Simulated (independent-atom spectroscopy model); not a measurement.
## Electron-excited X-ray lines of LiPrSn₂

Material: LiPrSn₂, density 6.433 g/cm³ (from a DFT-relaxed cell). Calculated thin-foil intensities (RBEB ionisation, xraylib yields and rates) for an ideal detector. Only a fixed set of main lines is modelled (Kα, Kβ; from Sc Lℓ, Lη, Lα, Lβ1-4,6,15, Lγ1-3; from Gd Mα and Mβ, which are rough), and Siegbahn partners within 80 eV are merged at their weighted mean. Lines under 0.5 % are left out.

Input settings:

```yaml
task: "edx"
elements: ["Li", "Pr", "Sn"]
counts: [1, 1, 2]
density: 6.433   # g/cm^3
beam_energy: 200.0   # keV
range_end: 10   # keV
```

Conditions: 200 keV beam, spectrum up to 10 keV.

| energy (keV) | assignment | relative intensity |
| --- | --- | --- |
| 3.045 | Sn Lℓ | 3.7 |
| 3.272 | Sn Lη | 1.2 |
| 3.443 | Sn Lα1,2 | 100.0 |
| 3.663 | Sn Lβ1 | 42.3 |
| 3.734 | Sn Lβ3,4 | 17.7 |
| 3.792 | Sn Lβ6 | 0.76 |
| 3.905 | Sn Lβ2,15 | 11.8 |
| 4.132 | Sn Lγ1 | 5.1 |
| 4.376 | Sn Lγ2,3 | 3.5 |
| 4.453 | Pr Lℓ | 1.9 |
| 4.929 | Pr Lη | 0.59 |
| 5.031 | Pr Lα1,2 | 48.4 |
| 5.489 | Pr Lβ1 | 21.4 |
| 5.497 | Pr Lβ4 | 3.2 |
| 5.593 | Pr Lβ3 | 4.9 |
| 5.851 | Pr Lβ2,15 | 7.9 |
| 6.327 | Pr Lγ1 | 3.6 |
| 6.610 | Pr Lγ2,3 | 1.9 |

No peak is listed for Li: its lines are not excited, lie outside the range or fall under the cut.
